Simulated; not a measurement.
Consider the following.

SrTe:
```cif
data_Sr4Te4
_chemical_formula_sum 'Sr4 Te4'
_space_group_name_H-M_alt 'Fm-3m'
_space_group_IT_number 225
_space_group_name_Hall '-F 4 2 3'
_cell_length_a 6.52597
_cell_length_b 6.52597
_cell_length_c 6.52597
_cell_angle_alpha 90.000
_cell_angle_beta 90.000
_cell_angle_gamma 90.000
loop_
_atom_site_label
_atom_site_type_symbol
_atom_site_symmetry_multiplicity
_atom_site_Wyckoff_symbol
_atom_site_fract_x
_atom_site_fract_y
_atom_site_fract_z
_atom_site_occupancy
Sr1 Sr 4 a 0.00000 0.00000 0.00000 1
Te1 Te 4 b 0.50000 0.50000 0.50000 1
```
(The calculation used a cell of 2 atoms; values per cell refer to that cell.)

This is the LDA-relaxed structure.

Problem. All from plane-wave PAW LDA, unless another level is named. Estimate the hole effective mass, band 1 of 3 at the edge.

Solution. 0.81 along [100], 0.81 along [110], 0.54 along [111] (mₑ).

Problem. Give the hole effective mass, band 3 of 3 at the edge.

Solution. 0.14 along [100], 0.16 along [110], 0.17 along [111] (mₑ).

Problem. What about the weight of the valence-edge state by species (Voronoi cells)?

Solution. Te 90 %, Sr 10 %.

The LDA relaxation kept the symmetry of its start. Spin–orbit coupling is left out wherever it is not named.

Potentials: the later of the program's two PAW sets.

Edges and masses are those of Kohn–Sham bands, whose gap is no quasiparticle gap.
